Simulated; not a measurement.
# TiC2, first-principles data

TiC2:
```xyz
3
Lattice="2.6607 0.0000 0.0000 -1.3304 2.3042 0.0000 0.0000 0.0000 3.7592" Properties=species:S:1:pos:R:3 pbc="T T T"
Ti     0.0000     0.0000     0.0000
C      0.0000     1.5362     1.8796
C      1.3304     0.7681     1.8796
```

Space group P6/mmm (No. 191); conventional cell a = b = 2.6607 Å, c = 3.7592 Å, α = β = 90.00°, γ = 120.00°.

Method: DFT-PBEsol with PAW potentials. Geometry: relaxed at this level of theory. Other levels are named where they apply.

### Cell and energy

Volume per atom: 7.68 Å³
Density: 5.18 g/cm³
Formation energy from the elements (no fitted shifts): 0.43 eV/atom

### Electronic structure

- Electronic character: metallic (no gap)
- Density of states at the Fermi level: 0.29 states/eV per atom (mean over ±0.08 eV)

### Mechanics

Bulk modulus (Birch–Murnaghan fit): 240 GPa
Pressure derivative B′: 5.0
Elastic constants (relaxed ions, GPa): C11 = 629, C12 = 301, C13 = 169, C33 = 274, C44 = -8.1
Mechanical stability: unstable (C has a negative eigenvalue)

### Phonons

- Highest zone-centre frequency = 1120 cm⁻¹
- Zone-centre stability = unstable, softest mode 449i cm⁻¹

The start of the workflow was typed in or built on a structure type; neither database checked (COD, Materials Project) lists it. Its standing as an ambient phase is unchecked. The PBEsol relaxation kept the symmetry of its start. The run is not spin-polarised. The volume moved by 18 % from the start of the relaxation. Its formation energy is positive at this level, so the cell may be metastable or incomplete. As this level gives no gap, shear constants depend on the k-mesh and smearing (Fermi–Dirac, 0.1 eV here). As this level gives no gap, phonon frequencies hold no LO–TO term and depend on the k-mesh and smearing (Fermi–Dirac, 0.1 eV here). On the denser mesh and wider smearing of the elastic run this cell carries a stress of 0.3 GPa. The references are the lowest solids computed at this level, not always the standard phases.

Potentials: the earlier of the program's two PAW sets. The files were generated under PBE; for other functionals the program regenerates the frozen cores, and for LDA and PBEsol the local potential too.
